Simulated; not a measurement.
The cell whose phonons are given is a generated cell of Ba: the first start was made by placing the elements on the sites of a structure type, and the end was not matched to a known phase here, so it may be hypothetical. Known forms of Ba include space group No. 229.

Phonons of a relaxed structure of Ba by density-functional perturbation theory (low response-accuracy setting, no LO–TO term) at Γ and zone-boundary points with q components 0 or ½ of the primitive reciprocal vectors. These are PBE (plane waves to 420 eV, PAW, scalar-relativistic) values and carry that method's errors. Γ-centred k-mesh 12×12×12, Fermi–Dirac smearing 0.05 eV. The values are rounded to 5 cm⁻¹; in metals and narrow-gap cells they move by 10 % and more with mesh and smearing.

```
Ba
1.0
    0.00000     3.84048     3.84048
    3.84048     0.00000     3.84048
    3.84048     3.84048     0.00000
Ba
2
Direct
  0.25000   0.25000   0.25000
  0.00000   0.00000   0.00000
```

Space group Fd-3m (No. 227), diamond type.

```json
[
 {"q": "Γ", "wavenumbers (cm⁻¹; i marks imaginary)": "0 (×3), 105 (×3)"},
 {"q": "L (½, 0, 0)", "wavenumbers (cm⁻¹; i marks imaginary)": "35i (×2), 35, 65, 100 (×2)"},
 {"q": "X (½, ½, 0)", "wavenumbers (cm⁻¹; i marks imaginary)": "45i (×2), 35 (×2), 95 (×2)"}
]
```

It is dynamically unstable: imaginary modes at L (½, 0, 0) (35i cm⁻¹), X (½, ½, 0) (45i cm⁻¹).

Following the mode at X (½, ½, 0) (one member of a degenerate set): The pattern moves Ba by 1.00 (largest amplitude of each element, relative to the largest of all) and lowers the symmetry to P2₁2₁2₁ (No. 19) in a cell of 4 atoms. On relaxation it does not go back: it reaches I4/mmm (No. 139) at a tolerance of 0.01 Å, Im-3m (No. 229) at 0.1 Å, 0.95 eV/atom below the parent; volume +11.9 %.

The structure reached is in essence body-centred cubic Ba (Im-3m). The slight tetragonal strain that gives I4/mmm (No. 139) at the tight tolerance is left over from the relaxation and is no sign of a separate tetragonal phase. Cell as relaxed: a = 5.031 Å, b = 5.031 Å, c = 5.008 Å, α = 90.00°, β = 90.00°, γ = 90.00°. Ba on 2b is surrounded by 8 Ba at 4.350 Å and 6 Ba at 5.008–5.031 Å. (Neighbours: up to the widest gap in distance over summed covalent radii, below 1.35, at either atom.)
(The calculation used a cell of 1 atom; values per cell refer to that cell.)

The runs were done without spin polarisation.
